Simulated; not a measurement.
Hf2GeB2 in space group P-6m2 (No. 187; Hf on 2h, Ge on 1a, B on 1b, B on 1f) at seven volumes, PBEsol in a plane-wave PAW code, shape and atoms relaxed at each. One row is withheld.

| V (Å³/atom) | P (GPa) |
|---|---|
| 12.030 | ? |
| 12.426 | 12.91 |
| 12.823 | 5.95 |
| 13.219 | 0.00 |
| 13.616 | -5.09 |
| 14.013 | -9.42 |
| 14.409 | -13.11 |

Problem. Fit the shown pressures and predict the withheld one.

Solution. Third-order Birch–Murnaghan: P = (3/2)B₀(x^(7/2) − x^(5/2))[1 + (3/4)(B′ − 4)(x − 1)] with x = (V₀/V)^(2/3). Least squares on the six rows gives V₀ = 13.219 Å³/atom, B₀ = 182.9 GPa, B′ = 4.28. At V = 12.030, x = 1.0649 and P = 21.10 GPa. The run itself gave 21.04 GPa.

The start of the workflow was typed in or built on a structure type; neither database checked (COD, Materials Project) lists it. Whether it is the stable phase at ambient conditions was not checked. The cell was relaxed with PBEsol under the symmetry of its start; its stability against distortions is not shown here. No spin polarisation was allowed. Scalar-relativistic: spin–orbit coupling is off unless named, which matters more the heavier the elements.

Potentials: the earlier of the program's two PAW sets. The files were generated under PBE; for other functionals the program regenerates the frozen cores, and for LDA and PBEsol the local potential too.
